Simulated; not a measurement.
VCl2O:
```xyz
4
Lattice="-1.7332 1.7863 5.9776 1.7332 -1.7863 5.9776 1.7332 1.7863 -5.9776" Properties=species:S:1:pos:R:3 pbc="T T T"
V      0.0000     1.7863     0.0000
Cl     0.0000     0.0000     7.6213
Cl     0.0000     0.0000     4.3339
O      0.0000     0.0000     0.0000
```
The run started spin-polarised and ended ferromagnetic.

Relaxed with r²SCAN+D4.

Question: Give charges and volumes of the independent atoms from Bader basins, DFT-r²SCAN+D4 with PAW potentials.

Answer: 

| atom | Bader charge (e) | Bader volume (Å³) |
|---|---|---|
| V1 | +2.04 | 7.9 |
| Cl2 | -0.53 | 26.4 |
| O4 | -0.99 | 13.3 |

Space group Immm. The first step of the workflow began from a Materials Project structure, measured or hypothetical; the Crystallography Open Database copy checked does not list it. Whether it is the stable phase at ambient conditions was not checked. The r²SCAN+D4 relaxation kept the symmetry of its start; whether a distortion lowers the energy is not shown. The final state is ferromagnetic, chosen from 3 collinear starts compared on coarse meshes (ties went to the first, and starts can fall back to one state), not a proven ground state. Other orbital occupations within this spin state were not tried. No Hubbard U is applied.

Potentials: the later of the program's two PAW sets.
